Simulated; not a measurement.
Relaxed hypothetical ZrPbO3 (space group R3c):

```yaml
crystal:
  lattice:
    - [2.95598, 1.70664, 4.89911]
    - [-2.95598, 1.70664, 4.89911]
    - [0.00000, -3.41328, 4.89911]
  atoms:
    - { symbol: Pb, position: [0.71224, 0.71224, 0.71224] }
    - { symbol: Pb, position: [0.21224, 0.21224, 0.21224] }
    - { symbol: Zr, position: [0.98511, 0.98511, 0.98511] }
    - { symbol: Zr, position: [0.48511, 0.48511, 0.48511] }
    - { symbol: O, position: [0.78532, 0.26469, 0.70234] }
    - { symbol: O, position: [0.26469, 0.70234, 0.78532] }
    - { symbol: O, position: [0.70234, 0.78532, 0.26469] }
    - { symbol: O, position: [0.28532, 0.20234, 0.76469] }
    - { symbol: O, position: [0.20234, 0.76469, 0.28532] }
    - { symbol: O, position: [0.76469, 0.28532, 0.20234] }
```

The atoms are displaced by Q × the pattern below (from a DFPT mode at Γ, largest move 1; Q in Å), at fixed cell.

```json
[
 {"atom": "Pb1", "x": "0.000", "y": "0.000", "z": "-0.017"},
 {"atom": "Pb2", "x": "0.000", "y": "0.000", "z": "-0.017"},
 {"atom": "Zr3", "x": "0.000", "y": "0.000", "z": "-0.450"},
 {"atom": "Zr4", "x": "0.000", "y": "0.000", "z": "-0.450"},
 {"atom": "O5", "x": "-0.107", "y": "0.349", "z": "0.931"},
 {"atom": "O6", "x": "0.356", "y": "-0.082", "z": "0.931"},
 {"atom": "O7", "x": "-0.249", "y": "-0.267", "z": "0.931"},
 {"atom": "O8", "x": "0.249", "y": "-0.267", "z": "0.931"},
 {"atom": "O9", "x": "-0.356", "y": "-0.082", "z": "0.931"},
 {"atom": "O10", "x": "0.107", "y": "0.349", "z": "0.931"}
]
```

Computed with PBE (plane waves to 420 eV, PAW, scalar-relativistic). k mesh 7×7×7 (Γ-centred), Fermi-Dirac smearing 0.05 eV. The energy includes the smearing's −TS. Spin-orbit coupling is left out, though Pb is heavy. ZrPbO3 is run without spin polarisation. ZrPbO3 was placed on the given prototype; in this space group it isn't among the measured cells at hand, so it is a hypothetical phase, unless it forms under other conditions; the measured ambient cells at hand have space group No. 55. ZrPbO3 was relaxed with its symmetry unable to fall. The zero of ΔE is the undisplaced structure.

| Q (Å) | ΔE (meV/cell) |
|---|---|
| -0.2800 | 746 |
| -0.2333 | 537 |
| -0.1867 | 361 |
| -0.1400 | withheld |
| -0.0933 | 102 |
| -0.0467 | 27 |
| 0.0000 | 0 |
| 0.0467 | 31 |
| 0.0933 | 130 |
| 0.1400 | 307 |
| 0.1867 | 569 |
| 0.2333 | 920 |
| 0.2800 | 1364 |

Task: Fit a polynomial form (powers 2, 3, 4) to the given rows and predict ΔE at Q = -0.1400.

Result: Least squares on the 12 given rows: ΔE = (13310)·Q² + (14440)·Q³ + (1740)·Q⁴, in meV/cell with Q in Å; root-mean-square residual 6.5 meV/cell. At -0.1400 the fit gives 222 meV/cell; the calculation gives 216 meV/cell, so the interpolation is off by 6 (+2.8 %). The quadratic term alone would give 261 meV/cell.

(A displaced cell: forces are minus the slopes of the energy, force constants its curvatures, and phonons follow from these.)
